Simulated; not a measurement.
VSiB in space group Cmcm (No. 63; Si on 4c, B on 4c, V on 4c) at seven volumes, PBEsol (plane waves, PAW), shape and atoms relaxed at each. One row is withheld.

```
V (Å³/atom)  P (GPa)
-----------  -------
8.989          27.08
9.285          16.61
9.581           7.66
9.878           0.00
10.174         -6.55
10.470        -12.15
10.767             ?
```

Fit the shown pressures and predict the withheld one.

Third-order Birch–Murnaghan: P = (3/2)B₀(x^(7/2) − x^(5/2))[1 + (3/4)(B′ − 4)(x − 1)] with x = (V₀/V)^(2/3). Least squares on the six rows gives V₀ = 9.878 Å³/atom, B₀ = 235.7 GPa, B′ = 4.18. At V = 10.767, x = 0.9442 and P = -16.97 GPa. The run itself gave -16.92 GPa.

The start of the workflow was typed in or built on a structure type; neither database checked (COD, Materials Project) lists it. Whether it is the stable phase at ambient conditions was not checked. The PBEsol relaxation kept the symmetry of its start; whether a distortion lowers the energy is not shown. The workflow began spin-polarised and lost its moments.

Potentials: the earlier of the program's two PAW sets. The files were generated under PBE; for other functionals the program regenerates the frozen cores, and for LDA and PBEsol the local potential too.
